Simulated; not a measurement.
Ni₂₁Ge₂B₆:
```yaml
crystal:
  lattice:
    - [0.00000, 5.18647, 5.18647]
    - [5.18647, 0.00000, 5.18647]
    - [5.18647, 5.18647, 0.00000]
  atoms:
    - { symbol: Ni, position: [0.33663, 0.00000, 0.00000] }
    - { symbol: Ni, position: [0.66337, 0.00000, 0.00000] }
    - { symbol: Ni, position: [0.33663, 0.00000, 0.66337] }
    - { symbol: Ni, position: [0.66337, 0.00000, 0.33663] }
    - { symbol: Ni, position: [0.00000, 0.33663, 0.66337] }
    - { symbol: Ni, position: [0.00000, 0.66337, 0.33663] }
    - { symbol: Ni, position: [0.00000, 0.33663, 0.00000] }
    - { symbol: Ni, position: [0.00000, 0.66337, 0.00000] }
    - { symbol: Ni, position: [0.66337, 0.33663, 0.00000] }
    - { symbol: Ni, position: [0.33663, 0.66337, 0.00000] }
    - { symbol: Ni, position: [0.00000, 0.00000, 0.33663] }
    - { symbol: Ni, position: [0.00000, 0.00000, 0.66337] }
    - { symbol: Ni, position: [0.38086, 0.38086, 0.38086] }
    - { symbol: Ni, position: [0.61914, 0.61914, 0.61914] }
    - { symbol: Ni, position: [0.14259, 0.61914, 0.61914] }
    - { symbol: Ni, position: [0.85741, 0.38086, 0.38086] }
    - { symbol: Ni, position: [0.38086, 0.38086, 0.85741] }
    - { symbol: Ni, position: [0.61914, 0.61914, 0.14259] }
    - { symbol: Ni, position: [0.61914, 0.14259, 0.61914] }
    - { symbol: Ni, position: [0.38086, 0.85741, 0.38086] }
    - { symbol: Ni, position: [0.00000, 0.00000, 0.00000] }
    - { symbol: Ge, position: [0.25000, 0.25000, 0.25000] }
    - { symbol: Ge, position: [0.75000, 0.75000, 0.75000] }
    - { symbol: B, position: [0.72640, 0.27360, 0.27360] }
    - { symbol: B, position: [0.27360, 0.72640, 0.72640] }
    - { symbol: B, position: [0.27360, 0.72640, 0.27360] }
    - { symbol: B, position: [0.72640, 0.27360, 0.72640] }
    - { symbol: B, position: [0.27360, 0.27360, 0.72640] }
    - { symbol: B, position: [0.72640, 0.72640, 0.27360] }
```
The run is spin-polarised and ferromagnetic, with 1.6 μB per cell: the Ni at the origin has the largest moment, and the first twelve Ni carry about 0.08 μB each in the same direction.

Relaxed with r²SCAN. Special points in fractions of this cell's reciprocal vectors: Γ (0.000, 0.000, 0.000); X (0.500, 0.000, 0.500); U (0.625, 0.250, 0.625); K (0.375, 0.375, 0.750); L (0.500, 0.500, 0.500); W (0.500, 0.250, 0.750).

Question: List the band energies nearest the Fermi level at these points for the unnamed program at the r²SCAN level (PAW).

Answer: In eV from the Fermi level; about four levels below and three above (degenerate sets whole), none deeper than 8.9 eV; points with the same levels are listed once.

| k | below | above |
|---|---|---|
| Γ ↑ | -0.56 -0.56 -0.48 -0.48 -0.48 | 1.15 1.15 1.15 |
| X ↑ | -0.06 -0.06 -0.03 -0.03 | 0.18 0.51 0.51 0.51 |
| U ↑ | -0.39 -0.30 -0.21 -0.19 | 0.05 0.10 0.24 |
| L ↑ | -0.17 -0.17 -0.12 -0.12 | 0.43 0.43 0.62 0.62 |
| W ↑ | -0.32 -0.32 -0.27 -0.25 -0.03 | 0.29 0.29 0.39 0.39 |
| Γ ↓ | -0.45 -0.45 -0.45 -0.40 -0.40 -0.40 | 1.19 1.19 1.19 |
| X ↓ | -0.42 -0.42 -0.42 -0.31 -0.27 -0.27 | 0.04 0.07 0.07 |
| U ↓ | -0.26 -0.26 -0.25 -0.25 | 0.01 0.02 0.14 0.14 |
| L ↓ | -0.36 -0.36 -0.05 -0.05 -0.01 | 0.19 0.19 0.46 |
| W ↓ | -0.35 -0.35 -0.17 -0.12 -0.12 | 0.07 0.10 0.12 |

Space group Fm-3m. The workflow started from a Materials Project entry (that database holds measured and hypothetical structures alike); the Crystallography Open Database copy checked does not list it. Its standing as an ambient phase is unchecked. The r²SCAN relaxation kept the symmetry of its start; its stability against distortions is not shown here. The final state is ferromagnetic, the only order run, not a proven ground state. Its moment depends on the k-mesh (1.2 μB per cell on 6×6×6, 1.6 on the 7×7×7 used here), so the small splittings between ↑ and ↓ levels are rough. Other orbital occupations within this spin state were not tried. Scalar-relativistic: spin–orbit coupling is off unless named, which matters more the heavier the elements.

Potentials: the later of the program's two PAW sets.
